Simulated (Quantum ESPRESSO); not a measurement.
```cif
data_H8Al2Mg
_chemical_formula_sum 'H8 Mg1 Al2'
_space_group_name_H-M_alt 'P-3m1'
_space_group_IT_number 164
_space_group_name_Hall '-P 3 2"'
_cell_length_a 5.23273
_cell_length_b 5.23273
_cell_length_c 6.04250
_cell_angle_alpha 90.000
_cell_angle_beta 90.000
_cell_angle_gamma 120.000
loop_
_atom_site_label
_atom_site_type_symbol
_atom_site_symmetry_multiplicity
_atom_site_Wyckoff_symbol
_atom_site_fract_x
_atom_site_fract_y
_atom_site_fract_z
_atom_site_occupancy
H1 H 6 i 0.33512 0.16756 0.18992 1
H2 H 2 d 0.33333 0.66667 0.44043 1
Mg1 Mg 1 a 0.00000 0.00000 0.00000 1
Al1 Al 2 d 0.66667 0.33333 0.29424 1
```

The geometry is that of Materials Project entry mp-23709, symmetrised and not relaxed again.

Problem. What does norm-conserving PBEsol (Quantum ESPRESSO, 84 Ry, scalar-relativistic) give for the electronic structure near the Fermi level?

Solution. The PBEsol gap is indirect, 4.18 eV, from 17 % of the way from H to A to A; the smallest direct gap is 4.52 eV. Another valence extremum on the path lies within 0.02 eV, too close to call. 

The structure is a Materials Project entry; no match was found in the copy of COD used, and its stability was not checked.

The distance between layers or molecules is the database entry's, not relaxed here. Functionals without dispersion can leave it too large, which widens gaps and weakens the response across layers: the numbers belong to this cell.
